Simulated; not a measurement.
A starting guess for AgCl:

```xyz
2
Lattice="0.0000 2.7731 2.7731 2.7731 0.0000 2.7731 2.7731 2.7731 0.0000" Properties=species:S:1:pos:R:3 pbc="T T T"
Ag     2.7731     2.7731     2.7731
Cl     0.0000     0.0000     0.0000
```

Question: What pressure does DFT-PBEsol with PAW potentials find here?

Answer: -2.6 GPa.

Question: Cell and atoms are relaxed under the start's symmetry. What changes?

Answer: The volume shrinks by 5.2 % and the energy changes by -10 meV/atom; space group Fm-3m. Structure at the end of this first relaxation, on a coarse k-mesh:
```xyz
2
Lattice="0.0000 2.7245 2.7245 2.7245 0.0000 2.7245 2.7245 2.7245 0.0000" Properties=species:S:1:pos:R:3 pbc="T T T"
Ag     2.7245     2.7245     2.7245
Cl     0.0000     0.0000     0.0000
```

The PBEsol relaxation kept the symmetry of its start. No spin polarisation was allowed.

Potentials: the later of the program's two PAW sets.
